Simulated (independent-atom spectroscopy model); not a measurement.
# X-ray reflectivity of Hf / Au / MoSe₂ / Al / MgO

Simulated: specular X-ray reflectivity by Parratt recursion with Névot-Croce roughness and Henke factors; no beam divergence or background; θ is the grazing angle of incidence, not 2θ. Photon energy 8047.8 eV; layers from the top.

```tsv
layer	density (g/cm³)	thickness (nm)	roughness of its top (nm)
Hf	12.72	15.8	0.95
Au	16.54	23.9	0.7
MoSe₂	6.63	7.29	0.98
Al	2.65	13.3	0.4
MgO	3.58	substrate	0.54
```

| θ (°) | log₁₀ R |
| --- | --- |
| 0.07 | -0.01 |
| 0.09 | -0.02 |
| 0.11 | -0.02 |
| 0.13 | -0.02 |
| 0.15 | -0.03 |
| 0.17 | -0.03 |
| 0.19 | -0.04 |
| 0.21 | -0.04 |
| 0.23 | -0.05 |
| 0.25 | -0.05 |
| 0.27 | -0.06 |
| 0.29 | -0.06 |
| 0.31 | -0.07 |
| 0.33 | -0.08 |
| 0.35 | -0.10 |
| 0.37 | -0.11 |
| 0.39 | -0.13 |
| 0.41 | -0.17 |
| 0.43 | -0.23 |
| 0.45 | -0.36 |
| 0.47 | -0.74 |
| 0.49 | -1.48 |
| 0.51 | -0.79 |
| 0.53 | -0.79 |
| 0.55 | -1.00 |
| 0.57 | -1.20 |
| 0.59 | -1.82 |
| 0.61 | -2.22 |
| 0.63 | -1.91 |
| 0.65 | -2.24 |
| 0.67 | -1.91 |
| 0.69 | -1.60 |
| 0.71 | -1.67 |
| 0.73 | -2.03 |
| 0.75 | -2.30 |
| 0.77 | -2.10 |
| 0.79 | -2.19 |
| 0.81 | -2.88 |
| 0.83 | -3.58 |
| 0.85 | -2.72 |
| 0.87 | -2.73 |
| 0.89 | -2.89 |
| 0.91 | -2.80 |
| 0.93 | -2.71 |
| 0.95 | -2.68 |
| 0.97 | -2.68 |
| 0.99 | -2.81 |
| 1.01 | -3.15 |
| 1.03 | -3.67 |
| 1.05 | -3.87 |

The reflectivity stays below one half from 0.45° on. Away from its ends the grid shows 6 minima deeper than 0.02 in log₁₀ R, and log₁₀ R is -3.9 at 1.05°. Above the critical angle this step would barely resolve the fastest fringes.
